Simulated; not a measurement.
A starting guess for C:

```yaml
crystal:
  lattice:
    - [2.52200, 0.00000, 0.00000]
    - [-1.26100, 2.18412, 0.00000]
    - [0.00000, 0.00000, 18.53284]
  atoms:
    - { symbol: C, position: [0.00000, 0.00000, 0.68056] }
    - { symbol: C, position: [0.00000, 0.00000, 0.76389] }
    - { symbol: C, position: [0.33333, 0.66667, 0.79167] }
    - { symbol: C, position: [0.33333, 0.66667, 0.87500] }
    - { symbol: C, position: [0.66667, 0.33333, 0.90278] }
    - { symbol: C, position: [0.66667, 0.33333, 0.98611] }
    - { symbol: C, position: [0.33333, 0.66667, 0.01389] }
    - { symbol: C, position: [0.33333, 0.66667, 0.09722] }
    - { symbol: C, position: [0.66667, 0.33333, 0.12500] }
    - { symbol: C, position: [0.66667, 0.33333, 0.20833] }
    - { symbol: C, position: [0.00000, 0.00000, 0.23611] }
    - { symbol: C, position: [0.00000, 0.00000, 0.31944] }
    - { symbol: C, position: [0.33333, 0.66667, 0.34722] }
    - { symbol: C, position: [0.33333, 0.66667, 0.43056] }
    - { symbol: C, position: [0.00000, 0.00000, 0.45833] }
    - { symbol: C, position: [0.00000, 0.00000, 0.54167] }
    - { symbol: C, position: [0.66667, 0.33333, 0.56944] }
    - { symbol: C, position: [0.66667, 0.33333, 0.65278] }
```

Question: What pressure and largest force component does r²SCAN in a plane-wave PAW code find here?

Answer: -1.9 GPa and 0.36 eV/Å.

Question: Cell and atoms are relaxed under the start's symmetry. What changes?

Answer: The volume shrinks by 0.4 % and the energy changes by -2 meV/atom; space group P-3m1. Structure at the end of this first relaxation, on an 11×11×2 k-mesh:
```yaml
crystal:
  lattice:
    - [2.51075, 0.00000, 0.00000]
    - [-1.25538, 2.17438, 0.00000]
    - [0.00000, 0.00000, 18.61657]
  atoms:
    - { symbol: C, position: [0.00000, 0.00000, 0.68105] }
    - { symbol: C, position: [0.00000, 0.00000, 0.76378] }
    - { symbol: C, position: [0.33333, 0.66667, 0.79143] }
    - { symbol: C, position: [0.33333, 0.66667, 0.87416] }
    - { symbol: C, position: [0.66667, 0.33333, 0.90200] }
    - { symbol: C, position: [0.66667, 0.33333, 0.98598] }
    - { symbol: C, position: [0.33333, 0.66667, 0.01402] }
    - { symbol: C, position: [0.33333, 0.66667, 0.09800] }
    - { symbol: C, position: [0.66667, 0.33333, 0.12584] }
    - { symbol: C, position: [0.66667, 0.33333, 0.20857] }
    - { symbol: C, position: [0.00000, 0.00000, 0.23622] }
    - { symbol: C, position: [0.00000, 0.00000, 0.31895] }
    - { symbol: C, position: [0.33333, 0.66667, 0.34676] }
    - { symbol: C, position: [0.33333, 0.66667, 0.43084] }
    - { symbol: C, position: [0.00000, 0.00000, 0.45866] }
    - { symbol: C, position: [0.00000, 0.00000, 0.54134] }
    - { symbol: C, position: [0.66667, 0.33333, 0.56916] }
    - { symbol: C, position: [0.66667, 0.33333, 0.65324] }
```

The start of the workflow was typed in or built on a structure type; the Crystallography Open Database copy checked does not list it. It is not the phase usual at ambient conditions (space group No. 194, 227). The cell was relaxed with r²SCAN under the symmetry of its start; whether a distortion lowers the energy is not shown.

Potentials: the later of the program's two PAW sets.
